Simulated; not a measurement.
WS2 (P6_3/mmc), relaxed with PBE (plane waves, PAW): a = b = 3.188 Å, c = 14.828 Å, α = β = 90.00°, γ = 120.00°.

```
Item            Result
--------------  ------
gap (eV)          1.62
ΔH_f (eV/atom)   -0.83
```

Task: The same phase is relaxed and computed with r²SCAN in the same code. What are the cell and these values now?

Result: a = 3.1819 Å, b = 3.1819 Å, c = 13.0697 Å, α = 90.00°, β = 90.00°, γ = 120.00°.

gap (eV): 1.37
ΔH_f (eV/atom): -0.91

Relaxed far from the usual cell of the phase: WS2, P6_3/mmc (W on 2c, S on 4f) with PBE. Weakly bound layers, chains or molecules computed without a dispersion correction, so cells and soft constants are ill determined: WS2, P6_3/mmc (W on 2c, S on 4f) with PBE; WS2, P6_3/mmc (W on 2c, S on 4f) with r²SCAN. All cells were relaxed under the symmetry of their starts (and spin orders); stability against distortions was not tested throughout. Rows with no word on spin ran without spin polarisation. Scalar-relativistic: spin–orbit coupling is off unless named, which matters more the heavier the elements.

Potentials: the earlier of the program's two PAW sets. The files were generated under PBE; for other functionals the program regenerates the frozen cores, and for LDA and PBEsol the local potential too.

The program is a plane-wave DFT code.

Formation energies count from the lowest solids of the elements computed at the same level, not from gases.
